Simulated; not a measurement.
Question: Free-standing sheets of Ge2H, H-ended (001) 2×1 sheet of 4 planes layer and a hypothetical As layer (P-4m2, separate As4 tetrahedra on a square lattice, not a bonded arsenic sheet) are relaxed with DFT-PBE with PAW potentials. Aligned at the vacuum level, what band offsets and what type of junction result?

Answer: Ge2H: VBM -4.73, CBM -3.64 eV; As: VBM -5.73, CBM -2.66 eV. Valence offset 1.00 eV (Ge2H higher), conduction offset 0.98 eV (Ge2H lower): type I (straddling).

Natural alignment of Kohn–Sham levels: no interface dipole, strain or quasiparticle shift.

All cells were relaxed under the symmetry of their starts (and spin orders); stability against distortions was not tested throughout. Spin–orbit coupling is left out wherever it is not named. Constructed layers (a layer type filled with these elements): Ge2H, H-ended (001) 2×1 sheet of 4 planes layer; As, P-4m2 layer.

Potentials: the later of the program's two PAW sets.

Edges and masses are those of Kohn–Sham bands, whose gap is no quasiparticle gap.
